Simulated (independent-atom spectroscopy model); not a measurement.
## X-ray reflectivity of CoSi₂ / PbS / Pd / Nb₂O₅ / MgO

Calculated: specular X-ray reflectivity by Parratt recursion with Névot-Croce roughness and Henke factors; no beam divergence or background; θ is the grazing angle of incidence, not 2θ. Photon energy 17479.3 eV; layers from the top.

```tsv
layer	density (g/cm³)	thickness (nm)	roughness of its top (nm)
CoSi₂	4.47	8.49	0.54
PbS	6.91	19	0.15
Pd	11.53	2.59	0.14
Nb₂O₅	4.56	6.65	0.75
MgO	3.58	substrate	0.84
```

(θ (°), log₁₀ R): (0.060, -0.01), (0.070, -0.01), (0.080, -0.01), (0.090, -0.02), (0.100, -0.02), (0.110, -0.03), (0.120, -0.04), (0.130, -0.06), (0.140, -0.09), (0.150, -0.20), (0.160, -0.58), (0.170, -1.48), (0.180, -1.14), (0.190, -1.55), (0.200, -2.34), (0.210, -1.47), (0.220, -1.32), (0.230, -1.53), (0.240, -2.33), (0.250, -2.58), (0.260, -1.69), (0.270, -1.46), (0.280, -1.48), (0.290, -1.73), (0.300, -2.35), (0.310, -3.11), (0.320, -2.18), (0.330, -1.87), (0.340, -1.83), (0.350, -1.98), (0.360, -2.34), (0.370, -2.73), (0.380, -2.56), (0.390, -2.33), (0.400, -2.28), (0.410, -2.42), (0.420, -2.74), (0.430, -3.06), (0.440, -2.85), (0.450, -2.57)

The reflectivity stays below one half from 0.16° on. Away from its ends the grid shows 6 minima deeper than 0.02 in log₁₀ R, and log₁₀ R is -2.6 at 0.45°.
